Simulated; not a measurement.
Sr$_{2}$TaMnO$_{6}$: input and output

input.yaml

```yaml
crystal:
  lattice:
    - [0.0, 3.99528176, 3.99528176]
    - [3.99528176, 0.0, 3.99528176]
    - [3.99528176, 3.99528176, 0.0]
  atoms:
    - { symbol: Mn, position: [0.0, 0.0, 0.0], spin: 4.0 }
    - { symbol: Ta, position: [0.5, 0.5, 0.5] }
    - { symbol: Sr, position: [0.25, 0.25, 0.25] }
    - { symbol: Sr, position: [0.75, 0.75, 0.75] }
    - { symbol: O, position: [0.749043762, 0.250956238, 0.250956238] }
    - { symbol: O, position: [0.250956238, 0.749043762, 0.749043762] }
    - { symbol: O, position: [0.250956238, 0.749043762, 0.250956238] }
    - { symbol: O, position: [0.749043762, 0.250956238, 0.749043762] }
    - { symbol: O, position: [0.250956238, 0.250956238, 0.749043762] }
    - { symbol: O, position: [0.749043762, 0.749043762, 0.250956238] }
  symmetry: { detect: false, time_reversal: true }
kpoints:
  mp_grid: { grid: [5, 5, 5], shift: [0, 0, 0] }
  band_path:
    path:
      - [0.0, 0.0, 0.0]
      - [0.5, 0.0, 0.5]
      - [0.625, 0.25, 0.625]
      - [0.375, 0.375, 0.75]
      - [0.0, 0.0, 0.0]
      - [0.5, 0.5, 0.5]
      - [0.5, 0.25, 0.75]
      - [0.5, 0.0, 0.5]
    npoints: 8
magnetization:
  spin_polarized: true
scf:
  occupations: { method: gaussian, width: 0.0456 }
  lower_state_search: "off"
  max_iter: 200
hamiltonian:
  pseudopotentials: { kind: paw }
  xc: r2scan
  hubbard:
    projectors: all-electron-ortho-atomic
    sites: [{ species: Mn, l: d, u_eff: 3.15 }]
basis:
  ecutwfc: 500
  fft_grid_basis: typed
output:
  forces: true
  stress: true
  eigenvalues: true
  bader: true
  populations: true
  elf: true
  write_potential: true
  volumetric_format: npy
  dos:
    e_range: [-12, 8]
    de: 0.05
    projected: { site_lists: { Mn: [Mn], O: [O], Sr: [Sr], Ta: [Ta] } }
checkpoint:
  read: saved_state
```

The run starts from an earlier solution of this cell. Magnetic state (reached from a saved solution, and it need not be the lowest): Mn1 up.

Excerpt of what it printed:

```
SCF iter   1: F=-24383.2002 eV  Δρ=6.93e-3  dr2=4.99e-3  dr2_τ=2.34e-3  dr2_m=1.61e-2  M=4.000 μB ∫|m|=4.367 μB
SCF iter   2: F=-24383.2099 eV  Δρ=2.97e-3  dr2=3.15e-3  dr2_τ=1.49e-3  dr2_m=4.43e-4  M=4.000 μB ∫|m|=4.369 μB  κ⁻¹=1.0e0(r=1)
SCF iter   3: F=-24383.2112 eV  Δρ=8.81e-4  dr2=3.98e-4  dr2_τ=1.37e-4  dr2_m=3.56e-5  M=4.000 μB ∫|m|=4.372 μB  κ⁻¹=1.5e-1(r=2)
SCF iter   4: F=-24383.2116 eV  Δρ=3.65e-4  dr2=9.48e-5  dr2_τ=1.12e-5  dr2_m=2.94e-5  M=4.000 μB ∫|m|=4.376 μB  κ⁻¹=2.6e-2(r=3)
SCF iter   5: F=-24383.2121 eV  Δρ=3.26e-4  dr2=7.16e-5  dr2_τ=1.26e-6  dr2_m=3.03e-5  M=4.000 μB ∫|m|=4.379 μB
SCF iter   6: F=-24383.2123 eV  Δρ=3.02e-4  dr2=8.95e-5  dr2_τ=9.81e-7  dr2_m=1.17e-5  M=4.000 μB ∫|m|=4.382 μB  κ⁻¹=1.0e0(r=1)
SCF iter   7: F=-24383.2127 eV  Δρ=3.44e-4  dr2=1.17e-4  dr2_τ=1.71e-6  dr2_m=8.31e-6  M=4.000 μB ∫|m|=4.390 μB  κ⁻¹=1.1e-1(r=2)
SCF iter   8: F=-24383.2130 eV  Δρ=3.58e-4  dr2=1.31e-4  dr2_τ=2.23e-6  dr2_m=5.50e-6  M=4.000 μB ∫|m|=4.398 μB  κ⁻¹=4.1e-2(r=3)
SCF iter   9: F=-24383.2132 eV  Δρ=1.98e-4  dr2=5.43e-5  dr2_τ=1.06e-6  dr2_m=1.12e-6  M=4.000 μB ∫|m|=4.405 μB  κ⁻¹=2.9e-2(r=4)
SCF iter  10: F=-24383.2134 eV  Δρ=1.26e-4  dr2=1.82e-5  dr2_τ=2.74e-7  dr2_m=1.27e-6  M=4.000 μB ∫|m|=4.409 μB  κ⁻¹=2.6e-2(r=5)
…
SCF iter  42: F=-24383.2140 eV  Δρ=1.56e-4  dr2=1.15e-5  dr2_τ=2.56e-7  dr2_m=7.09e-6  M=4.000 μB ∫|m|=4.427 μB  defer=16  κ⁻¹=7.9e-6(r=8)
SCF iter  43: F=-24383.2140 eV  Δρ=1.16e-4  dr2=6.52e-6  dr2_τ=1.47e-7  dr2_m=3.98e-6  M=4.000 μB ∫|m|=4.430 μB  defer=16  κ⁻¹=2.3e-5(r=8)
SCF iter  44: F=-24383.2141 eV  Δρ=1.31e-4  dr2=8.29e-6  dr2_τ=1.87e-7  dr2_m=5.05e-6  M=4.000 μB ∫|m|=4.436 μB  defer=16  κ⁻¹=2.3e-5(r=8)
SCF iter  45: F=-24383.2142 eV  Δρ=2.14e-4  dr2=2.18e-5  dr2_τ=4.92e-7  dr2_m=1.34e-5  M=4.000 μB ∫|m|=4.439 μB
SCF iter  46: F=-24383.2196 eV  Δρ=1.12e-3  dr2=3.62e-3  dr2_τ=8.92e-5  dr2_m=1.17e-4  M=4.000 μB ∫|m|=4.471 μB
SCF iter  47: F=-24383.2223 eV  Δρ=4.24e-4  dr2=7.83e-5  dr2_τ=3.06e-6  dr2_m=5.97e-5  M=4.000 μB ∫|m|=4.475 μB
SCF iter  48: F=-24383.2225 eV  Δρ=3.91e-5  dr2=5.91e-6  dr2_τ=1.10e-7  dr2_m=3.56e-7  M=4.000 μB ∫|m|=4.478 μB
SCF iter  49: F=-24383.2225 eV  Δρ=1.15e-5  dr2=3.07e-7  dr2_τ=9.36e-9  dr2_m=2.04e-8  M=4.000 μB ∫|m|=4.478 μB
SCF iter  50: F=-24383.2225 eV  Δρ=2.02e-6  dr2=1.27e-8  dr2_τ=4.01e-10  dr2_m=8.06e-10  M=4.000 μB ∫|m|=4.478 μB
SCF iter  51: F=-24383.2225 eV  Δρ=2.02e-6  dr2=1.27e-8  dr2_τ=4.01e-10  dr2_m=8.06e-10  M=4.000 μB ∫|m|=4.478 μB
Magnetization: 4.0000 μB (44.0000 up, 40.0000 down)
Absolute magnetization: 4.4936 μB (∫|ρ↑−ρ↓|, with the PAW one-centre terms)
Spin contamination: 0.1752 ħ² per cell (⟨S²⟩ above its minimum at these occupations)
Per-site moments (μB) at R_I (Å): [(3.5960, 0.8272), (0.0301, 0.8209), (0.0014, 1.1654), (0.0014, 1.1654), (-0.0259, 0.8209), (-0.0259, 0.8209), (-0.0259, 0.8209), (-0.0259, 0.8209), (-0.0259, 0.8209), (-0.0259, 0.8209)]
Free energy (F): -24383.2225 eV
Harris-Foulkes:  -24383.2225 eV  (|F-HF|=1.10e-8)
Internal energy: -24383.2207 eV  (E = F + TS)
E sigma→0 (E₀):  -24383.2216 eV
Entropy (-TS):   -0.0018 eV (-0.183 meV/atom)
Fermi energy:    11.0613 eV
--- Per-component energies (eV) ---
  E_band       = -631.7474
  E_kinetic    = 2212.2483
  E_local      = -6251.7946  (includes V_loc(G=0)·N_el)
  E_nonlocal   = 949.1504
  E_hartree    = 2248.7833
  E_xc         = -1084.0304
  E_vxc        = -1375.2477  (∫ρ·V_xc dr)
  E_hubbard    = 1.2835  (on-site DFT+U / exact-exchange correction)
  E_vhub       = -5.3413  (the Hubbard potential's part of the band-sum identity)
  E_paw        = -16125.4844  (= ΣΔE_a)
  E_vpaw       = -739.9042  (= ΣTr[D̂ρ^β])
  E_aug_tail   = 0.0058  (compensation charges beyond the density's cutoff)
  E_vtau       = 81.5677  (kinetic-family band-sum trace: ∫τ·v_τ [+ j·A + Jᵃ·Aᵃ] dr)
  E_ewald      = -6331.8596
  E_core_change = -1.5230  (= ΣΔE_core)
  E_smearing   = -0.0018  (= −TS)
--- Forces (eV/Å), atoms counted from 1 ---
  atom   1  Mn     0.0000     0.0000     0.0000
  atom   2  Ta     0.0000     0.0000     0.0000
  atom   3  Sr     0.0000     0.0000     0.0000
  atom   4  Sr     0.0000     0.0000     0.0000
  atom   5  O      0.5902     0.0000     0.0000
  atom   6  O     -0.5902     0.0000     0.0000
  atom   7  O      0.0000     0.5902     0.0000
  atom   8  O      0.0000    -0.5902     0.0000
  atom   9  O      0.0000     0.0000     0.5890
  atom  10  O      0.0000     0.0000    -0.5890
--- Stress (GPa, compression-positive) ---
       -2.8073       0.0000       0.0000
        0.0000      -2.8072       0.0000
        0.0000       0.0000      -2.8129
  P = ⅓ Tr σ = -2.8091 GPa (-28.091 kbar)
--- Bader charges: 10 sites ---
  site symbol  charge [e]  shift [e]    m [muB]
     0     Mn      1.8531     0.0046     3.9568
     1     Ta      2.9409     0.0062     0.0578
     2     Sr      1.6453     0.0000     0.0033
     3     Sr      1.6453     0.0000     0.0033
     4      O     -1.3474     0.0018    -0.0035
     5      O     -1.3474     0.0018    -0.0035
     6      O     -1.3474     0.0018    -0.0035
     7      O     -1.3474     0.0018    -0.0035
     8      O     -1.3474     0.0018    -0.0036
     9      O     -1.3474     0.0018    -0.0036
```

Origin: a known structure type with other elements, at an estimated volume, so it need not be a known compound.

The run behind this (10 atoms in its input) took 15 min on 2 threads (processor not recorded). The program was a development build.
